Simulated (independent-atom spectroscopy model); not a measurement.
# Cs₂LiI₃: electron-excited X-ray lines

Material: Cs₂LiI₃, density 3.978 g/cm³ (from a DFT-relaxed cell). Calculated thin-foil intensities (RBEB ionisation, xraylib yields and rates) for an ideal detector. Only a fixed set of main lines is modelled (Kα, Kβ; from Sc Lℓ, Lη, Lα, Lβ1-4,6,15, Lγ1-3; from Gd Mα and Mβ, which are rough), and Siegbahn partners within 80 eV are merged at their weighted mean. Lines under 0.5 % are left out.

Conditions: 200 keV beam, spectrum up to 40 keV.

```
energy (keV)  assignment  relative intensity
       3.485        I Lℓ                 3.8
       3.780        I Lη                 1.3
       3.795       Cs Lℓ                 2.6
       3.936     I Lα1,2               100.0
       4.142       Cs Lη                0.84
       4.221       I Lβ1                45.0
       4.285    Cs Lα1,2                67.2
       4.292     I Lβ3,4                18.5
       4.371       I Lβ6                0.81
       4.508    I Lβ2,15                14.0
       4.620      Cs Lβ1                30.0
       4.690    Cs Lβ3,4                11.9
       4.781      Cs Lβ6                0.57
       4.803       I Lγ1                 6.4
       4.935   Cs Lβ2,15                10.2
       5.065     I Lγ2,3                 4.0
       5.281      Cs Lγ1                 4.7
       5.549    Cs Lγ2,3                 2.7
      28.317       I Kα2                 8.9
      28.612       I Kα1                16.5
      30.625      Cs Kα2                 5.2
      30.973      Cs Kα1                 9.6
      32.276     I Kβ1,3                 4.8
      33.047       I Kβ2                0.96
      34.964    Cs Kβ1,3                 2.8
      35.819      Cs Kβ2                0.59
```

No peak is listed for Li: its lines are not excited, lie outside the range or fall under the cut.
